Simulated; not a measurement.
**Two states of CoP**

```xyz
4
Lattice="4.8984 2.4492 2.4492 2.4492 4.8984 2.4492 2.4492 2.4492 4.8984" Properties=species:S:1:pos:R:3 pbc="T T T"
Co    0.0000    0.0000    0.0000
Co    4.8984    4.8984    4.8984
P     2.4492    2.4492    2.4492
P     7.3476    7.3476    7.3476
```

Level: r2SCAN, with U_eff = 6.93 eV on Co d (all-electron-ortho-atomic projectors); 500 eV; 6×6×6 Γ-centred mesh; fermi-dirac occupations (width 0.1 eV); the program, fixed geometry.

State A: Co1 up, Co2 up, P3 down, P4 down (collinear spin). State B: Co1 up, Co2 down (collinear spin).

**Question.** Which state is lower, and how do they differ?

**Answer.** State A is lower by 50.1 meV an atom at zero smearing; in free energy at this smearing B lies +48.2 meV an atom from A.

```json
{"state": "A", "free energy (meV/atom)": "0.0", "largest moment in a small sphere (μB)": "2.52", "net moment (μB/cell)": "4.27", "gap on mesh (eV)": "metal", "pressure (GPa)": "11.4", "largest force (eV/Å)": "0.05"}
{"state": "B", "free energy (meV/atom)": "48.2", "largest moment in a small sphere (μB)": "2.04", "net moment (μB/cell)": "0.00", "gap on mesh (eV)": "metal", "pressure (GPa)": "6.8", "largest force (eV/Å)": "0.45"}
```

Origin: a known structure type with other elements, at an estimated volume, so it need not be a known compound. Caveats: the k mesh is coarse if the cell is a metal; atoms or cell far from equilibrium.

Time and hardware: of two timed runs behind this (inputs of 4 atoms), the shorter took 3.7 min of wall time and the longer 4.2 min, on one thread (processor not recorded). The program was a development build.
